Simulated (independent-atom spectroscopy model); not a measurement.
Angle-resolved photoemission from 5.8 nm Ga₂O₃ on SrTiO₃

Simulated: angle-resolved photoelectron peak ratio of a uniform film on a substrate, with effective attenuation lengths from TPP-2M inelastic mean free paths (nominal band gaps) corrected for elastic scattering by the single-scattering albedo, Dirac-Hartree-Slater cross sections, magic-angle geometry in the dipole approximation. Angles are from the surface normal. Film Ga₂O₃ (5.6 g/cm³) on SrTiO₃ (5.12 g/cm³), photon energy 1486.7 eV, peaks Ga 2p3/2 (film) and Ti 2p3/2 (substrate).

Attenuation lengths: 0.729 nm for the film peak in the film, 1.65 nm for the substrate peak in the film and 1.69 nm in the substrate.

The ratio is R = R∞·[1 − exp(−d/(L_f cos θ))]/exp(−d/(L_s cos θ)), with L_f and L_s the first two lengths and R∞ = 3.856 the ratio of the bulk signals, which holds the third.

```tsv
emission angle (°)	film/substrate ratio
0	128
10	135
20	161
30	221
```
